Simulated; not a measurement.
Phonons of a relaxed structure of Si by density-functional perturbation theory (low response-accuracy setting, no LO–TO term) at Γ and zone-boundary points with q components 0 or ½ of the primitive reciprocal vectors. Calculation: PBE (plane waves to 420 eV, PAW, scalar-relativistic). Γ-centred k-mesh 20×20×20, Fermi–Dirac smearing 0.05 eV. The values are rounded to 5 cm⁻¹; in metals and narrow-gap cells they move by 10 % and more with mesh and smearing.

```
CELL_PARAMETERS angstrom
     -2.40513     2.40513     1.32697
      2.40513    -2.40513     1.32697
      2.40513     2.40513    -1.32697
ATOMIC_POSITIONS crystal
  Si 0.75000 0.25000 0.50000
  Si 0.00000 0.00000 0.00000
```

Space group I4₁/amd (No. 141), AFLOW prototype A_tI4_141_a (A5, as in Sn).

Problem. Are there soft modes? Where, and how strong?

Solution. No instability shows at these points (nothing beyond 15i cm⁻¹, the threshold used here). Other wavevectors were not sampled, so this does not prove stability.

Problem. Give the phonon wavenumbers.

Solution. 
```csv
q,wavenumbers (cm⁻¹; i marks imaginary)
Γ,"0 (×3), 130, 315 (×2)"
"N (½, 0, 0)","130, 150, 155, 280, 300, 335"
"X (½, ½, 0)","105 (×2), 270 (×2), 295 (×2)"
"M (½, ½, ½)","135 (×2), 150 (×2), 340 (×2)"
```

No spin polarisation in the result.

The relaxed structure has the type that Si is known to take under pressure; here it was relaxed at zero pressure, from a generated start.
